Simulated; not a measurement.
CdS:
```cif
data_Cd2S2
_chemical_formula_sum 'Cd2 S2'
_space_group_name_H-M_alt 'P63mc'
_space_group_IT_number 186
_space_group_name_Hall 'P 6c -2c'
_cell_length_a 4.12437
_cell_length_b 4.12437
_cell_length_c 6.70978
_cell_angle_alpha 90.000
_cell_angle_beta 90.000
_cell_angle_gamma 120.000
loop_
_atom_site_label
_atom_site_type_symbol
_atom_site_symmetry_multiplicity
_atom_site_Wyckoff_symbol
_atom_site_fract_x
_atom_site_fract_y
_atom_site_fract_z
_atom_site_occupancy
Cd1 Cd 2 b 0.33333 0.66667 0.00021 1
S1 S 2 b 0.33333 0.66667 0.37679 1
```

Relaxed with PBEsol. 

HSE06 on this cell (PAW) gives a gap of 2.26 eV. What does PBEsol give?

1.09 eV.

Cost on shared cores: the PBEsol run (SCF on a 8×8×4 mesh, then bands and DOS) very roughly 30 core-seconds, the HSE06 run (SCF on 6×6×3, then a few points) roughly 100 core-seconds; the tasks are unlike.

Space group P6_3mc (wurtzite). The cell was relaxed with PBEsol under the symmetry of its start. Spin–orbit coupling is left out wherever it is not named.

Potentials: the earlier of the program's two PAW sets. The files were generated under PBE; for other functionals the program regenerates the frozen cores, and for LDA and PBEsol the local potential too.

The program is a plane-wave DFT code.
